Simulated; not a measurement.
Pt₃W (Cu3Au type, Pm-3m) under volume change, plane-wave PAW PBEsol, scaled uniformly.

```
V (Å³/atom)  E − E(relaxed) (meV/atom)  P (GPa)
-----------  -------------------------  -------
13.733                           141.2    36.55
14.186                            58.8    22.14
14.639                            13.8    10.08
15.092                             0.0     0.00
15.544                            12.3    -8.42
15.997                            46.3   -15.44
16.450                            98.4   -21.27
```

Problem. What does a third-order Birch–Murnaghan fit give for V₀, B₀ and B′?

Solution. V₀ = 15.09 Å³/atom, B₀ = 306 GPa, B′ = 5.0.

The cell is a constructed one: a structure type filled with these elements; neither database checked (COD, Materials Project) lists it. Its standing as an ambient phase is unchecked. The cell was relaxed with PBEsol under the symmetry of its start; whether a distortion lowers the energy is not shown. The run is not spin-polarised. Spin–orbit coupling is left out wherever it is not named.

Potentials: the earlier of the program's two PAW sets. The files were generated under PBE; for other functionals the program regenerates the frozen cores, and for LDA and PBEsol the local potential too.
